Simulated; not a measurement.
Values for one crystal, relaxed and computed with r²SCAN (plane waves, PAW); other levels are named.

| Quantity | Value |
|---|---|
| Volume per atom | 14.25 Å³ |
| Electronic character | metallic (no gap) |
| Formation energy from the elements (no fitted shifts) | 0.4 kJ/mol of atoms |
| Density of states at the Fermi level | 0.91 states/eV per atom (mean over ±0.08 eV) |

Task: Which of these materials gives this?
(A) YGa, Cmcm (Y on 4c, Ga on 4c)
(B) Mn2Nb, P6_3/mmc (Mn on 6h, Mn on 2a, Nb on 4f)
(C) LaAl3, P6_3/mmc (La on 2c, Al on 6h)
(D) LaAg, CsCl type

Result: B, Mn2Nb, P6_3/mmc (Mn on 6h, Mn on 2a, Nb on 4f)

The first step of the workflow began from a Materials Project structure, measured or hypothetical; the Crystallography Open Database copy checked does not list it. Its standing as an ambient phase is unchecked. The r²SCAN relaxation kept the symmetry of its start, as lowered by the spin order; whether a distortion lowers the energy is not shown. The final state is ferrimagnetic, chosen from 3 collinear starts compared on coarse meshes (ties went to the first, and starts can fall back to one state), not a proven ground state. Other orbital occupations within this spin state were not tried. The references are the lowest solids computed at this level, not always the standard phases. The manganese reference at this level is an antiferromagnetic Cmcm phase, not α-Mn (plain r²SCAN puts it about 0.13 eV/atom below the α-Mn state found). Spin–orbit coupling is left out wherever it is not named.

Potentials: the later of the program's two PAW sets.
